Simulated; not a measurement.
# Property card for AlPd

AlPd:
```yaml
crystal:
  lattice:
    - [4.84989, 0.00000, 0.00000]
    - [0.00000, 4.84989, 0.00000]
    - [0.00000, 0.00000, 4.84989]
  atoms:
    - { symbol: Al, position: [0.84435, 0.84435, 0.84435] }
    - { symbol: Al, position: [0.65565, 0.15565, 0.34435] }
    - { symbol: Al, position: [0.34435, 0.65565, 0.15565] }
    - { symbol: Al, position: [0.15565, 0.34435, 0.65565] }
    - { symbol: Pd, position: [0.14754, 0.14754, 0.14754] }
    - { symbol: Pd, position: [0.35246, 0.85246, 0.64754] }
    - { symbol: Pd, position: [0.64754, 0.35246, 0.85246] }
    - { symbol: Pd, position: [0.85246, 0.64754, 0.35246] }
```

Space group P2_13 (No. 198); conventional cell a = 4.850 Å, b = 4.850 Å, c = 4.850 Å, α = 90.00°, β = 90.00°, γ = 90.00°.

Method: PBEsol (plane waves, PAW). Geometry: relaxed at this level of theory. Other levels are named where they apply.

### Cell and energy

| Quantity | Value |
|---|---|
| Volume per atom | 14.26 Å³ |
| Density | 7.77 g/cm³ |
| Formation energy from the elements (no fitted shifts) | -0.93 eV/atom |

### Electronic structure

| Quantity | Value |
|---|---|
| Electronic character | metallic (no gap) |
| Density of states at the Fermi level | 0.23 states/eV per atom (mean over ±0.08 eV) |
| Gap with spin–orbit coupling | none (metallic) |

### Mechanics

| Item | Result |
|---|---|
| Bulk modulus (Birch–Murnaghan fit) | 166 GPa |
| Pressure derivative B′ | 4.8 |
| Elastic constants (relaxed ions, GPa) | C11 = 272, C12 = 113, C44 = 70.6 |
| Mechanical stability | stable (all eigenvalues of C positive) |
| Hill bulk and shear moduli | 166 and 74.1 GPa |
| Young's modulus | 194 GPa |
| Poisson's ratio | 0.31 |
| Debye temperature from the elastic constants | 424 K |

### Phonons

| Quantity | Result |
|---|---|
| Highest zone-centre frequency | 344 cm⁻¹ |
| Zone-centre stability | no imaginary mode at Γ |

The workflow started from a Materials Project entry (that database holds measured and hypothetical structures alike); the Crystallography Open Database copy checked does not list it. With Al and Pd taken as one species the cell has the higher symmetry Pa-3, so it may be an ordered model of a mixed-site phase. Whether it is the stable phase at ambient conditions was not checked. The PBEsol relaxation kept the symmetry of its start. No spin polarisation was allowed. As this level gives no gap, shear constants depend on the k-mesh and smearing (Fermi–Dirac, 0.1 eV here). As this level gives no gap, phonon frequencies hold no LO–TO term and depend on the k-mesh and smearing (Fermi–Dirac, 0.1 eV here). The references are the lowest solids computed at this level, not always the standard phases. Spin–orbit coupling is left out wherever it is not named.

Potentials: the earlier of the program's two PAW sets. The files were generated under PBE; for other functionals the program regenerates the frozen cores, and for LDA and PBEsol the local potential too.
